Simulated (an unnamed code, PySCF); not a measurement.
A molecule has these computed properties:

```
Quantity                                                                                                                                                                                             Result
-------------------------------------------------------------------------------------------------------------------------------------------------------------------------------------------  --------------
atomisation energy (CCSD(T)/CBS(def2-TZVPP,def2-QZVPP) + [CCSDT(Q) - CCSD(T)]/def2-QZVPP + [CCSDTQ - CCSDT(Q)]/def2-SVP, the unnamed code; electronic, to ground-state atoms. No spin-orbit coupling)  106.9 kcal/mol
highest occupied level (r2SCAN/def2-TZVPD, PySCF; gas phase, geometry B3LYP-D3(BJ)/def2-TZVPD)                                                                                                     -4.94 eV
orbital gap (CAM-B3LYP/def2-TZVPD, PySCF; gas phase, geometry B3LYP-D3(BJ)/def2-TZVPD)                                                                                                              6.50 eV
orbital gap (PBE/def2-TZVPD, PySCF; gas phase, geometry B3LYP-D3(BJ)/def2-TZVPD)                                                                                                                    3.11 eV
dipole moment (r2SCAN/def2-TZVPD, PySCF; gas phase, geometry B3LYP-D3(BJ)/def2-TZVPD)                                                                                                               10.59 D
orbital gap (r2SCAN/def2-TZVPD, PySCF; gas phase, geometry B3LYP-D3(BJ)/def2-TZVPD)                                                                                                                 4.03 eV
highest occupied level (M06-2X/def2-TZVPD, PySCF; gas phase, geometry B3LYP-D3(BJ)/def2-TZVPD)                                                                                                     -7.21 eV
dipole moment (CAM-B3LYP/def2-TZVPD, PySCF; gas phase, geometry B3LYP-D3(BJ)/def2-TZVPD)                                                                                                            10.80 D
mean static polarisability (PBE/def2-TZVPD, PySCF; gas phase, geometry B3LYP-D3(BJ)/def2-TZVPD)                                                                                                  54.7 bohr³
```

Question: To which candidate do these values belong?
A. ClMg+ (SMILES [Mg+][Cl])
B. ClCs (SMILES [Cl][Cs])
C. H2ClSi (SMILES [SiH2]Cl, multiplicity 2)
D. HCl3Si (SMILES Cl[SiH](Cl)Cl)

Answer: B, ClCs (SMILES [Cl][Cs]). The others differ: H2ClSi (SMILES [SiH2]Cl, multiplicity 2) has dipole moment 1.29 D (CAM-B3LYP/def2-TZVPD, PySCF; gas phase, geometry B3LYP-D3(BJ)/def2-TZVP) and mean static polarisability 47.3 bohr³ (PBE/def2-TZVPD, PySCF; gas phase, geometry B3LYP-D3(BJ)/def2-TZVP); ClMg+ (SMILES [Mg+][Cl]) has highest occupied level -15.18 eV (M06-2X/def2-TZVPD, PySCF; gas phase, geometry PBE0-D3(BJ)/def2-TZVPD) and mean static polarisability 31.2 bohr³ (PBE/def2-TZVPD, PySCF; gas phase, geometry PBE0-D3(BJ)/def2-TZVPD); HCl3Si (SMILES Cl[SiH](Cl)Cl) has orbital gap 6.39 eV (PBE/def2-TZVPD, PySCF; gas phase, geometry PBE-D3(BJ)/def2-SVP) and mean static polarisability 69.8 bohr³ (PBE/def2-TZVPD, PySCF; gas phase, geometry PBE-D3(BJ)/def2-SVP).

The unnamed code is a program for electronic structure.
